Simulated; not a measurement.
# Hf$_{2}$Si: computed property card

Hf2Si:
```cif
data_Hf2Si
_chemical_formula_sum 'Hf2 Si1'
_space_group_name_H-M_alt 'P 1'
_space_group_IT_number 1
_cell_length_a 5.49176
_cell_length_b 5.49176
_cell_length_c 5.49176
_cell_angle_alpha 39.045
_cell_angle_beta 39.045
_cell_angle_gamma 39.045
loop_
_space_group_symop_operation_xyz
  'x, y, z'
loop_
_atom_site_label
_atom_site_type_symbol
_atom_site_fract_x
_atom_site_fract_y
_atom_site_fract_z
_atom_site_occupancy
Hf1 Hf 0.76115 0.76115 0.76115 1
Hf2 Hf 0.23885 0.23885 0.23885 1
Si1 Si 0.00000 0.00000 0.00000 1
```

Space group R-3m (No. 166); conventional cell a = b = 3.6704 Å, c = 15.1993 Å, α = β = 90.00°, γ = 120.00°.

Method: the unnamed program at the LDA level (PAW). The cell and atoms are relaxed at this level. Other levels are named where they apply.

### Cell and energy

```yaml
volume_per_atom: 19.70 Å³
density: 10.82 g/cm³
Formation energy from the elements (no fitted shifts): -0.25 eV/atom
```

### Electronic structure

```yaml
electronic_character: metallic (no gap)
Density of states at the Fermi level: 0.33 states/eV per atom (mean over ±0.08 eV)
```

### Mechanics

```yaml
Bulk modulus (Birch–Murnaghan fit): 117 GPa
Pressure derivative B′: 3.7
```

The start of the workflow was typed in or built on a structure type; neither database checked (COD, Materials Project) lists it. Whether it is the stable phase at ambient conditions was not checked. The LDA relaxation kept the symmetry of its start; whether a distortion lowers the energy is not shown. No spin polarisation was allowed. The volume moved by -41 % from the start of the relaxation. The references are the lowest solids computed at this level, not always the standard phases. Spin–orbit coupling is left out wherever it is not named.

Potentials: the earlier of the program's two PAW sets. The files were generated under PBE; for other functionals the program regenerates the frozen cores, and for LDA and PBEsol the local potential too.
